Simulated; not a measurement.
## Sliding energy of a bilayer for PbI2 (CdI2 type)

Interlayer sliding in a free bilayer taken from bulk PbI₂ (CdI2 type): the upper half of the atoms below is shifted in the plane.

```
CELL_PARAMETERS angstrom
      4.55992     0.00000     0.00000
      2.27996     3.94900     0.00000
      0.00000     0.00000    25.81668
ATOMIC_POSITIONS crystal
  I  0.66667 0.66667 0.29051
  Pb 0.00000 0.00000 0.36338
  I  0.33333 0.33333 0.43626
  I  0.66667 0.66667 0.56374
  Pb 0.00000 0.00000 0.63662
  I  0.33333 0.33333 0.70949
```

In-plane vectors a = (4.560, 0.000) Å, b = (2.280, 3.949) Å, area 18.01 Å². The shift is s times the vector a (length 4.560 Å), so s = 1 restores the start. Atoms relax along the normal only. γ = [E(shift) − E(0)] / area.

Computed with r2SCAN+rVV10 (plane waves to 500 eV, PAW, scalar-relativistic). k mesh 8×8×1 (Γ-centred), Fermi-Dirac smearing 0.05 eV. E is the zero-smearing estimate. Forces were relaxed to 0.02 eV/Å only, which leaves the soft interlayer gap uncertain by some hundredths of an Å. PbI2 was relaxed with its symmetry unable to fall. Spin-orbit coupling is left out, though I and Pb are heavy. The zero of γ is zero shift.

```json
[
 {"shift (Å)": "0.000", "γ (mJ/m²)": "0.0", "gap between the layers (Å)": "3.29"},
 {"shift (Å)": "0.380", "γ (mJ/m²)": "7.2", "gap between the layers (Å)": "3.29"},
 {"shift (Å)": "0.760", "γ (mJ/m²)": "20.0", "gap between the layers (Å)": "3.48"},
 {"shift (Å)": "1.140", "γ (mJ/m²)": "33.6", "gap between the layers (Å)": "3.64"},
 {"shift (Å)": "1.520", "γ (mJ/m²)": "43.6", "gap between the layers (Å)": "3.75"},
 {"shift (Å)": "1.900", "γ (mJ/m²)": "49.6", "gap between the layers (Å)": "3.83"},
 {"shift (Å)": "2.280", "γ (mJ/m²)": "51.5", "gap between the layers (Å)": "3.85"},
 {"shift (Å)": "2.660", "γ (mJ/m²)": "49.6", "gap between the layers (Å)": "3.83"},
 {"shift (Å)": "3.040", "γ (mJ/m²)": "43.6", "gap between the layers (Å)": "3.75"},
 {"shift (Å)": "3.420", "γ (mJ/m²)": "33.6", "gap between the layers (Å)": "3.64"},
 {"shift (Å)": "3.800", "γ (mJ/m²)": "20.0", "gap between the layers (Å)": "3.48"},
 {"shift (Å)": "4.180", "γ (mJ/m²)": "7.2", "gap between the layers (Å)": "3.29"}
]
```

What the scan shows:

| Item | Value |
|---|---|
| Highest computed γ on the line | 51.5 mJ/m² |
| Position of the highest point | s = 0.500 |
| Local minima between the ends | no computed point is one |
| Steepest slope dγ/d(shift) before the first maximum (spline) | 0.37 GPa |
| Stacking at the highest point | no atom directly above another |
| Stacking at the lowest point | s = 0.000, I above I, Pb above Pb |
| Rise of the interlayer gap from the lowest to the highest point | 0.6 Å |

(The slope of γ gives the shear force per area between the displaced halves; near zero shift its curvature is an elastic stiffness.)
